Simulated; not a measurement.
Input file for the program:

Input:
```yaml
crystal:
  lattice:
    - [-2.8375542364, 2.8375542364, 9.0581460426]
    - [2.8375542364, -2.8375542364, 9.0581460426]
    - [2.8375542364, 2.8375542364, -9.0581460426]
  atoms:
    - { symbol: Cs, position: [0.3579440234, 0.3579440234, 0.0] }
    - { symbol: Cs, position: [0.6420559766, 0.6420559766, 0.0] }
    - { symbol: Ca, position: [0.0, 0.0, 0.0] }
    - { symbol: Br, position: [0.1594734485, 0.1594734485, 0.0] }
    - { symbol: Br, position: [0.8405265515, 0.8405265515, 0.0] }
    - { symbol: Br, position: [0.5, 0.0, 0.5] }
    - { symbol: Br, position: [0.0, 0.5, 0.5] }
kpoints:
  mp_grid: { grid: [7, 7, 7] }
hamiltonian:
  xc: r2scan
  pseudopotentials: { kind: paw }
scf:
  occupations: { method: gaussian, width: 0.01 }
relax:
  f_tol: 0.01
  max_steps: 60
  cell: { stress_tol: 0.004 }
output: { eigenvalues: true }
```

Output (shortened):

```
basis.fft_grid_basis auto: the FFT boxes are laid along the combinations [[1, 0, 1], [0, 1, 1], [0, 0, 1]] of the cell's own vectors, 5.675, 5.675 and 9.907 Å …
Pseudopotential: Cs, paw, valence charge 9
Pseudopotential: Ca, paw, valence charge 10
Pseudopotential: Br, paw, valence charge 7
Functional definition: r2SCAN
Crystal: 7 atoms, lattice volume = 291.734 Å³
Basis set: ecut = 500 eV, 7377 PW (Γ), FFT grids on a1+a3, a2+a3, a3, exchange–correlation on 180×180×300 points (64 copies of the dense FFT grid, shifted against one another)
Bands: 35, of which v1, the nominal top of the filled ones, is band 28 counted from 1 (27 counted from 0)
Symmetry: 16 space group operations
Space group: I4/mmm (ITA 139), of the structure as read, at distance tolerance 6.6e-5 Å
k-points: 40 of 343
SCF iter   1: F=—  HF=-24380.264669 eV  |F-HF|=—  |Δ(HF+E_count)|=         —  Δρ=3.02e-3  dr2=4.66e-2  dr2_τ=1.38e-2  ethr=1.77e-3  ⟨swp⟩=13.3  Hψ=8969  notcnv=0
preconditioner: auto → Resta (q_TF=auto, 2.072 Å⁻¹)
SCF iter   2: F=—  HF=-24380.328767 eV  |F-HF|=—  |Δ(HF+E_count)|=   6.41e-2  Δρ=1.27e-3  dr2=6.51e-3  dr2_τ=4.10e-4  ethr=8.32e-5  ⟨swp⟩=4.0  Hψ=3310  notcnv=0  defer=93
SCF iter   3: F=—  HF=-24380.327594 eV  |F-HF|=—  |Δ(HF+E_count)|=   1.17e-3  Δρ=3.27e-4  dr2=3.36e-4  dr2_τ=3.53e-5  ethr=1.16e-5  ⟨swp⟩=4.0  Hψ=3184  notcnv=0  defer=93
SCF iter   4: F=—  HF=-24380.327660 eV  |F-HF|=—  |Δ(HF+E_count)|=   6.66e-5  Δρ=7.91e-5  dr2=1.75e-5  dr2_τ=2.00e-6  ethr=6.00e-7  ⟨swp⟩=2.1  Hψ=2393  notcnv=0  defer=93
SCF iter   5: F=—  HF=-24380.327648 eV  |F-HF|=—  |Δ(HF+E_count)|=   1.22e-5  Δρ=1.36e-5  dr2=6.49e-7  dr2_τ=8.16e-8  ethr=3.13e-8  ⟨swp⟩=2.0  Hψ=2367  notcnv=0  defer=93
SCF iter   6: F=-24380.327649 eV  HF=-24380.327649 eV  |F-HF|=6.76e-8  |Δ(HF+E_count)|=   7.51e-7  Δρ=3.11e-6  dr2=4.57e-8  dr2_τ=2.11e-9  ethr=1.79e-10  ⟨swp⟩=14.1  Hψ=8334  notcnv=0
SCF 1 converged in 6 iterations: F = -24380.327649 eV  dr2 = 4.57e-8
relax step   1: F+E_penalty+E_count = -24380.32764886 eV  Δ(F+E_penalty+E_count) = +0.000e0 eV  max|allowed force component| = 1.513e-2 eV/Å  Δτ_max = 0.0000 Å  P = -0.036 GPa  Ω = 291.734 Å³  (6 SCF iters, dr2 threshold 1.00e-7 eV, accepted)
Crystal: 7 atoms, lattice volume = 291.511 Å³
iter 1 solved again at ethr=2.42e-8 eV; its pass at ethr=3.10e-3 eV (dr2=1.36e-5 eV) is discarded
SCF iter   1: F=—  HF=-24380.327701 eV  |F-HF|=—  |Δ(HF+E_count)|=         —  Δρ=4.06e-5  dr2=1.45e-5  dr2_τ=5.22e-5  ethr=2.42e-8  ⟨swp⟩=3.0  Hψ=7959  notcnv=0
preconditioner: auto → Resta (q_TF=auto, 2.072 Å⁻¹)
SCF iter   2: F=—  HF=-24380.327753 eV  |F-HF|=—  |Δ(HF+E_count)|=   5.21e-5  Δρ=2.10e-5  dr2=3.18e-6  dr2_τ=7.35e-8  ethr=2.42e-8  ⟨swp⟩=2.0  Hψ=2749  notcnv=0
SCF iter   3: F=—  HF=-24380.327752 eV  |F-HF|=—  |Δ(HF+E_count)|=   8.26e-7  Δρ=6.60e-6  dr2=1.39e-7  dr2_τ=1.53e-8  ethr=5.67e-9  ⟨swp⟩=2.3  Hψ=2300  notcnv=0
SCF iter   4: F=-24380.327752 eV  HF=-24380.327752 eV  |F-HF|=1.76e-9  |Δ(HF+E_count)|=   9.86e-8  Δρ=1.70e-6  dr2=1.33e-8  dr2_τ=1.01e-9  ethr=2.55e-11  ⟨swp⟩=7.3  Hψ=7010  notcnv=0
SCF 2 converged in 4 iterations: F = -24380.327752 eV  dr2 = 1.33e-8
relax step   2: F+E_penalty+E_count = -24380.32775238 eV  Δ(F+E_penalty+E_count) = -1.035e-4 eV  max|allowed force component| = 7.273e-3 eV/Å  Δτ_max = 0.0015 Å  P = -0.017 GPa  Ω = 291.511 Å³  energy of the carried Pulay correction = +1.722e-5 eV  (4 SCF …
Crystal: 7 atoms, lattice volume = 291.299 Å³
iter 1 solved again at ethr=4.06e-8 eV; its pass at ethr=3.10e-3 eV (dr2=2.27e-5 eV) is discarded
SCF iter   1: F=—  HF=-24380.327745 eV  |F-HF|=—  |Δ(HF+E_count)|=         —  Δρ=5.12e-5  dr2=2.54e-5  dr2_τ=5.05e-5  ethr=4.06e-8  ⟨swp⟩=2.8  Hψ=7945  notcnv=0
preconditioner: auto → Resta (q_TF=auto, 2.073 Å⁻¹)
SCF iter   2: F=—  HF=-24380.327822 eV  |F-HF|=—  |Δ(HF+E_count)|=   7.70e-5  Δρ=2.56e-5  dr2=4.83e-6  dr2_τ=1.13e-7  ethr=4.06e-8  ⟨swp⟩=2.0  Hψ=2630  notcnv=0
SCF iter   3: F=—  HF=-24380.327799 eV  |F-HF|=—  |Δ(HF+E_count)|=   2.30e-5  Δρ=7.05e-6  dr2=1.51e-7  dr2_τ=1.69e-8  ethr=8.63e-9  ⟨swp⟩=2.0  Hψ=2120  notcnv=0
SCF iter   4: F=—  HF=-24380.327799 eV  |F-HF|=—  |Δ(HF+E_count)|=   1.41e-7  Δρ=1.84e-6  dr2=2.33e-8  dr2_τ=1.28e-9  ethr=2.70e-10  ⟨swp⟩=2.0  Hψ=2460  notcnv=0
SCF iter   5: F=—  HF=-24380.327799 eV  |F-HF|=—  |Δ(HF+E_count)|=   2.34e-9  Δρ=5.27e-7  dr2=2.40e-9  dr2_τ=2.69e-11  ethr=4.16e-11  ⟨swp⟩=2.0  Hψ=1930  notcnv=0
SCF iter   6: F=-24380.327799 eV  HF=-24380.327799 eV  |F-HF|=7.28e-11  |Δ(HF+E_count)|=  6.26e-10  Δρ=1.06e-7  dr2=7.92e-11  dr2_τ=2.18e-12  ethr=3.09e-12  ⟨swp⟩=5.2  Hψ=5029  notcnv=0
SCF 3 converged in 6 iterations: F = -24380.327799 eV  dr2 = 7.92e-11
relax step   3: F+E_penalty+E_count = -24380.32779900 eV  Δ(F+E_penalty+E_count) = -4.662e-5 eV  max|allowed force component| = 2.005e-4 eV/Å  Δτ_max = 0.0022 Å  P = +0.000 GPa  Ω = 291.299 Å³  energy of the carried Pulay correction = +3.362e-5 eV  (6 SCF …
Crystal: 7 atoms, lattice volume = 291.299 Å³
iter 1 solved again at ethr=9.27e-7 eV; its pass at ethr=3.10e-3 eV (dr2=5.19e-4 eV) is discarded
SCF iter   1: F=—  HF=-24380.327782 eV  |F-HF|=—  |Δ(HF+E_count)|=         —  Δρ=1.23e-6  dr2=1.32e-9  dr2_τ=3.26e-9  ethr=9.27e-7  ⟨swp⟩=4.0  Hψ=13373  notcnv=0  defer=1
preconditioner: auto → Resta (q_TF=auto, 2.073 Å⁻¹)
SCF iter   2: F=—  HF=-24380.327764 eV  |F-HF|=—  |Δ(HF+E_count)|=   1.78e-5  Δρ=7.30e-7  dr2=4.88e-10  dr2_τ=8.62e-10  ethr=2.36e-12  ⟨swp⟩=4.9  Hψ=4990  notcnv=0  defer=1
SCF iter   3: F=—  HF=-24380.327764 eV  |F-HF|=—  |Δ(HF+E_count)|=  2.98e-10  Δρ=5.22e-7  dr2=2.03e-10  dr2_τ=1.26e-10  ethr=8.71e-13 (applied; sched 1.00e-12)  ⟨swp⟩=1.6  Hψ=2072  notcnv=0  defer=1
SCF iter   4: F=—  HF=-24380.327764 eV  |F-HF|=—  |Δ(HF+E_count)|=  3.20e-10  Δρ=4.26e-8  dr2=3.34e-12  dr2_τ=4.48e-12  ethr=3.62e-13 (applied; sched 1.00e-12)  ⟨swp⟩=2.0  Hψ=2517  notcnv=0  defer=1
SCF iter   5: F=—  HF=-24380.327764 eV  |F-HF|=—  |Δ(HF+E_count)|=  1.46e-11  Δρ=3.14e-8  dr2=1.71e-12  dr2_τ=7.07e-13  ethr=5.97e-15 (applied; sched 1.00e-12)  ⟨swp⟩=2.0  Hψ=2333  notcnv=0  defer=2
SCF iter   6: F=-24380.327764 eV  HF=-24380.327764 eV  |F-HF|=0.00e0  |Δ(HF+E_count)|=    0.00e0  Δρ=1.20e-8  dr2=2.50e-13  dr2_τ=1.81e-13  ethr=1.00e-12  ⟨swp⟩=3.3  Hψ=6178  notcnv=0
SCF 4 converged in 6 iterations: F = -24380.327764 eV  dr2 = 2.50e-13
relax step   4: F+E_penalty+E_count = -24380.32776439 eV  Δ(F+E_penalty+E_count) = +3.461e-5 eV  max|allowed force component| = 2.018e-4 eV/Å  Δτ_max = 0.0000 Å  P = +0.000 GPa  Ω = 291.299 Å³  stress off target by 3.50e-3 GPa  SCF on the basis re-selected at …
basis re-selected at this cell: Δ(F+E_penalty+E_count) = +3.461e-5 eV, ΔP =  0.000 GPa vs the last step
the relaxation is at rest under the 16 symmetry operations that the run kept from its start: a minimum is not shown …
SCF converged after 6 iterations
Stability not checked: this state was not tested for a lower state beside it, because too few of the mixer's solves of this state at the end of the SCF gave a …
Free energy (F): -24380.327764 eV
Harris-Foulkes:  -24380.327764 eV  (|F-HF|=0.00e0)
Internal energy: -24380.327764 eV  (E = F + TS)
E sigma→0 (E₀):  -24380.327764 eV
Fermi energy:    3.814705 eV
--- Per-component energies (eV) ---
  E_band       = -415.749312
  E_kinetic    = 1101.413205
  E_local      = -2789.068727  (includes V_loc(G=0)·N_el)
  E_nonlocal   = 401.076534
  E_hartree    = 949.211320
  E_xc         = -1469.059321
  E_vxc        = -933.501983  (∫ρ·V_xc dr)
  E_paw        = -20130.757957  (= ΣΔE_a)
  E_vpaw       = -142.988017  (= ΣTr[D̂ρ^β])
  E_aug_tail   = -0.000005  (compensation charges beyond the density's cutoff)
  E_vtau       = 48.897033  (kinetic-family band-sum trace: ∫τ·v_τ [+ j·A + Jᵃ·Aᵃ] dr)
  E_ewald      = -2442.389132
  E_core_change = -0.753682  (= ΣΔE_core)
  E_smearing   =  0.000000  (= −TS)
  E_closure    = 0.000000  (closes the sum)
  Σ components = -24380.327764   (vs F -24380.327764, Δ=0.00e0)
  [band-id]    e_kinetic+e_local+e_nonlocal+2·e_hartree+e_vxc+e_vpaw+e_augmentation_tail+e_vtau = -415.749320   (vs E_band -415.749312, Δ=-8.43e-6)
--- Forces (eV/Å), atoms counted from 1 ---
  atom   1  Cs     0.00000000     0.00000000    -0.00011618
  atom   2  Cs     0.00000000     0.00000000     0.00011618
  atom   3  Ca     0.00000000     0.00000000     0.00000000
  atom   4  Br     0.00000000     0.00000000    -0.00020184
  atom   5  Br     0.00000000     0.00000000     0.00020184
  atom   6  Br     0.00000000     0.00000000     0.00000000
  atom   7  Br     0.00000000     0.00000000     0.00000000
  max |Σ_I F_I| component: 4.90e-19 eV/Å
--- Stress (GPa, compression-positive) ---
        0.001919       0.000000       0.000000
        0.000000       0.001919       0.000000
        0.000000       0.000000      -0.003498
  P = ⅓ Tr σ = 0.0001 GPa (0.001 kbar)
--- Band table (eV; the first three rows and the last of 40) ---
  k-point 0: bands = ["-39.0502", "-19.2302", "-19.2302", "-19.1683", "-18.7985", "-18.7898", "-12.2589", "-11.9996", "-11.3860", "-11.3384", "-5.2962", "-5.2629", "-5.2629", "-5.2612", "-5.2612", "-5.2364", "-0.5124", "-0.5124", "-0.1905", "0.2774", …
  k-point 1: bands = ["-39.0501", "-19.2345", "-19.2343", "-19.1681", "-18.7971", "-18.7896", "-12.2139", "-12.0009", "-11.3875", "-11.3405", "-5.3148", "-5.2786", "-5.2597", "-5.2565", "-5.2440", "-5.2331", "-0.6931", "-0.4187", "-0.1936", "0.3075", …
  k-point 2: bands = ["-39.0501", "-19.2440", "-19.2438", "-19.1677", "-18.7942", "-18.7893", "-12.1087", "-12.0035", "-11.3899", "-11.3423", "-5.3446", "-5.3139", "-5.2644", "-5.2575", "-5.2472", "-5.2343", "-1.0597", "-0.2674", "-0.1904", "-0.1339", …
  k-point 39: bands = ["-39.0502", "-19.2345", "-19.2301", "-19.1683", "-18.7938", "-18.7936", "-12.2394", "-12.0003", "-11.3718", "-11.3506", "-5.2948", "-5.2892", "-5.2848", "-5.2477", "-5.2407", "-5.2328", "-0.5650", "-0.4722", "-0.0684", "0.3219", …
--- Relaxed structure (3 steps of the walk, 3 accepted, 1 SCFs on fresh bases) ---
  F+E_penalty+E_count = -24380.32776439 eV   max|allowed force component| = 2.018e-4 eV/Å   (the final SCF, on the basis selected at the relaxed cell)
  cell:  # Å, volume = 291.2985 Å³
    - [-2.836206391574903, 2.836206391574903, 9.0532107867199]
    - [2.836206391574903, -2.836206391574903, 9.0532107867199]
    - [2.836206391574903, 2.836206391574903, -9.0532107867199]
  atoms:
    - { symbol: Cs, position: [0.35814841493690125, 0.35814841493690125, 0.0] }
    - { symbol: Cs, position: [0.6418515850630987, 0.6418515850630987, 0.0] }
    - { symbol: Ca, position: [0.0, 0.0, 0.0] }
    - { symbol: Br, position: [0.15933152751780133, 0.15933152751780133, 0.0] }
    - { symbol: Br, position: [0.8406684724821987, 0.8406684724821987, 0.0] }
    - { symbol: Br, position: [0.5, 0.0, 0.5] }
    - { symbol: Br, position: [0.0, 0.5, 0.5] }
```

Cost: about 5 core-minutes (a rough figure) on shared cores.

The workflow started from a Materials Project entry (that database holds measured and hypothetical structures alike); the Crystallography Open Database copy checked does not list it. Whether it is the stable phase at ambient conditions was not checked. The cell was relaxed with r²SCAN under the symmetry of its start; its stability against distortions is not shown here. Spin–orbit coupling is left out wherever it is not named.

Potentials: the later of the program's two PAW sets.

The program is a plane-wave DFT code.
